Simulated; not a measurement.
## W2CF2 as a free-standing sheet: computed properties

W₂CF₂:
```yaml
crystal:
  lattice:
    - [2.81982, 0.00000, 0.00000]
    - [-1.40991, 2.44203, 0.00000]
    - [0.00000, 0.00000, 38.00000]
  atoms:
    - { symbol: F, position: [0.33333, 0.66667, 0.42232] }
    - { symbol: W, position: [0.66667, 0.33333, 0.46331] }
    - { symbol: C, position: [0.00000, 0.00000, 0.50000] }
    - { symbol: W, position: [0.33333, 0.66667, 0.53669] }
    - { symbol: F, position: [0.66667, 0.33333, 0.57768] }
```
Free-standing layer in the xy plane with vacuum along z and no interaction between images.

Method: the unnamed program at the r²SCAN+D4 level (PAW). Lattice and atoms are relaxed at this level; other levels are named.

Structure:

| Property | Value |
|---|---|
| In-plane lattice | a = 2.820 Å |
| Distance between the outermost nuclei | 5.90 Å |

Electronic structure:

| Item | Result |
|---|---|
| Electronic character | metallic |
| Work function | 5.67 eV |
| Gap with spin–orbit coupling | none |

Charges:

| Item | Result |
|---|---|
| Bader charges | F -0.71, W +1.47, C -1.53 e |

Space group P-3m1 (M2XT2 MXene (fcc sites)-type). The layer was typed in or built on a layer type; whether it exists free-standing was not checked. Symmetry was held in the r²SCAN+D4 relaxation; whether a distortion lowers the energy is not shown. No spin polarisation was allowed. No Hubbard U is applied. Spin–orbit coupling is left out wherever it is not named.

Potentials: the later of the program's two PAW sets.
